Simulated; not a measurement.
SrAg₅ in space group P6/mmm (No. 191; Ag on 3g, Sr on 1a, Ag on 2c) at seven volumes, PBE (plane waves, PAW), shape and atoms relaxed at each. One row is withheld.

```tsv
V (Å³/atom)	P (GPa)
20.307	7.35
20.977	4.42
21.646	1.99
22.316	0.00
22.985	?
23.655	-3.01
24.324	-4.16
```

Problem. Fit the shown pressures and predict the withheld one.

Solution. P = (3/2)B₀(x^(7/2) − x^(5/2))[1 + (3/4)(B′ − 4)(x − 1)] with x = (V₀/V)^(2/3). Least squares on the six rows gives V₀ = 22.315 Å³/atom, B₀ = 60.6 GPa, B′ = 5.34. At V = 22.985, x = 0.9805 and P = -1.66 GPa. The run itself gave -1.63 GPa.

The workflow started from an entry of the Crystallography Open Database (COD). Whether it is the stable phase at ambient conditions was not checked. The cell was relaxed with PBE under the symmetry of its start; whether a distortion lowers the energy is not shown. No spin polarisation was allowed.

Potentials: the later of the program's two PAW sets.
